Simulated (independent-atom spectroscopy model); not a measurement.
Calculated for a thin film: kinematic factor at the mean atomic weight, Rutherford cross section in the laboratory frame with L'Ecuyer screening, area = atoms × cross section. Energy loss, isotope splitting and nuclear resonances are left out, resolution is ideal, and atoms about as light as the ion give no peak. Conditions: 0.2 MeV ¹H ions, scattering angle 150°.

Task: Which composition gives this spectrum?

| energy (keV) | relative intensity |
| --- | --- |
| 184.0 | 7.8 |
| 189.5 | 16.8 |
| 196.2 | 100.0 |

In this model the signal per atom, relative to the largest, is 0.0778 for the peak at 184.0, 0.168 for the peak at 189.5, 1.00 for the peak at 196.2.

A. ScGaPt
B. Sc₂GaPt
C. Sc₂Ga₂Pt₃
D. Sc₂Ga₂Pt

Result: A. Assignments: 184.0 Sc, 189.5 Ga, 196.2 Pt. Intensity over signal per atom gives Sc 7.8/0.0778 ≈ 100, Ga 16.8/0.168 ≈ 100, Pt 100.0/1.00 ≈ 100, in the ratio 1 : 1 : 1.
